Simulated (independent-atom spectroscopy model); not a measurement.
# X-ray reflectivity of Al / AlN / GaN

Simulated: specular X-ray reflectivity by Parratt recursion with Névot-Croce roughness and Henke factors; no beam divergence or background; θ is the grazing angle of incidence, not 2θ. Photon energy 10000 eV; layers from the top.

```
layer  density (g/cm³)  thickness (nm)  roughness of its top (nm)
   Al             2.53            8.89                       0.81
  AlN             2.94            4.83                       0.59
  GaN             6.15       substrate                       0.81
```

(θ (°), log₁₀ R): (0.100, -0.01), (0.150, -0.01), (0.200, -0.03), (0.250, -0.11), (0.300, -1.06), (0.350, -1.62), (0.400, -2.65), (0.450, -3.42), (0.500, -2.67), (0.550, -2.70), (0.600, -3.13), (0.650, -4.29), (0.700, -4.08), (0.750, -3.58), (0.800, -3.60), (0.850, -3.93), (0.900, -4.75), (0.950, -5.83), (1.000, -4.77), (1.050, -4.71), (1.100, -5.04), (1.150, -5.96), (1.200, -6.04), (1.250, -5.49), (1.300, -5.48), (1.350, -5.81), (1.400, -6.63), (1.450, -7.01), (1.500, -6.36), (1.550, -6.28), (1.600, -6.49), (1.650, -7.00), (1.700, -8.11), (1.750, -8.48), (1.800, -7.98), (1.850, -8.20), (1.900, -8.87), (1.950, -8.61), (2.000, -8.27), (2.050, -8.26), (2.100, -8.48), (2.150, -8.91)

The reflectivity stays below one half from 0.3° on. Away from its ends the grid shows 7 minima deeper than 0.02 in log₁₀ R, and log₁₀ R is -8.9 at 2.15°.
